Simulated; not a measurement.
Data:

hypothetical Al (diamond)

```xyz
2
Lattice="0.0000 2.9976 2.9976 2.9976 0.0000 2.9976 2.9976 2.9976 0.0000" Properties=species:S:1:pos:R:3 pbc="T T T"
Al     4.4964     4.4964     4.4964
Al     2.9976     2.9976     2.9976
```

Equation-of-state scan: isotropic scaling of the cell above, V₀ being its volume. Symmetry pins the atoms to their sites.

Method: PBEsol (plane waves to 420 eV, PAW, scalar-relativistic). k mesh 13×13×13 (Γ-centred), Fermi-Dirac smearing 0.05 eV. The energy includes the smearing's −TS. Stress and pressure are positive under compression. Al was placed on the diamond prototype; in this space group it isn't among the measured cells at hand, so it is a hypothetical phase, unless it forms under other conditions; the measured ambient cells at hand have space group No. 225. Al was relaxed with its symmetry unable to fall. ΔE is measured from the relaxed starting cell.

The scan covers V/V₀ from 0.840 to 1.160 in 11 points.

Q: What is the fitted pressure derivative B₀′?

A: 4.1.

Q: What bulk modulus B₀ follows from a third-order Birch-Murnaghan fit?

A: 39.6 GPa.

(A scan under strain: stresses follow from slopes of the energy per volume, elastic moduli from its curvatures.)
